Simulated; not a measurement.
A decomposition energy, worked out: MgCdO

Method: DFT PBE, scalar-relativistic, plane waves, PAW. Settings: cutoff 420 eV, Γ-centred meshes spaced at most about 0.3 Å⁻¹, and about 0.25 Å⁻¹ or finer for metals (2π included), Gaussian smearing. No spin polarisation.

Formation energies are uncorrected and refer to the elements' standard structures at the same level (O₂ as a molecule).

Temperature and zero-point effects are left out.

A trial structure of MgCdO (reached from: GdMnSi type (P4/nmm); relaxed: space group P4/nmm (No. 129), a = 4.015 Å, c = 6.301 Å) has a formation energy of -1.485 eV/atom. At its composition the lowest mixture among the elements and 14 reference phases computed alike (others may be missing) consists of these:

```csv
phase,source,ΔE_f (eV/atom)
Cd (solid),element,-0.006
MgO (Fm-3m),Materials Project,-2.685
```

The lowest database cell of Cd (-0.006) lies slightly below the reference, hence the non-zero entry.

Question: Write the balanced decomposition and find its energy per atom, per formula unit and per mole of formula units.

Answer: Balancing Mg, Cd and O gives MgCdO → Cd + MgO. The left side holds 3 atoms, and the products take 1/3 (Cd) and 2/3 (MgO) of them. The mixture therefore lies at 1/3 × (-0.006) + 2/3 × (-2.685) = -1.792 eV/atom. The reaction energy is -1.792 − (-1.485) = -0.307 eV/atom. Times 3 atoms that is -0.921 eV per MgCdO, and times 96.485 it is -89 kJ per mole of MgCdO. Decomposition is downhill, so the trial structure is unstable against this mixture.
